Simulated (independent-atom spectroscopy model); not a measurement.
KRb₂ScF₆: microprobe k-ratios

Material: KRb₂ScF₆, density 3.354 g/cm³ (from a cell in the Crystallography Open Database). Simulated microprobe data: single-scattering Monte Carlo (8000 tracks, Dirac elastic cross sections, Joy-Luo stopping), k-ratios against notional pure-element standards, absorption on the way out, no fluorescence or Coster-Kronig feeding. H to Be give no line. Absorption of lines under 1 keV comes from tables that are poor there, so their k-ratios are uncertain by tens of per cent; lines near an edge of the matrix are ill-defined too.

Input settings:

```yaml
task: "epma"
elements: ["K", "Rb", "Sc", "F"]
counts: [1, 2, 1, 6]
density: 3.354   # g/cm^3
beam_energy: 20.0   # keV
take_off_angle: 40   # deg
```

Beam 20 keV at normal incidence, take-off angle 40°.

```
 line  mass share (%)  k-ratio  k / mass fraction  escaping fraction  mean depth (nm)
 K Kα            10.6   0.0924               0.87               0.78              830
Rb Lα            46.3    0.381               0.82               0.62              890
Sc Kα            12.2    0.108               0.89               0.84              800
 F Kα            30.9   0.0863               0.28               0.15              940
```

Run: 1.0 s of CPU time on 1 thread of Intel(R) Xeon(R) Processor @ 2.60GHz (shared host), peak memory 0.87 GiB. The time includes the standards where they had not yet been cached.
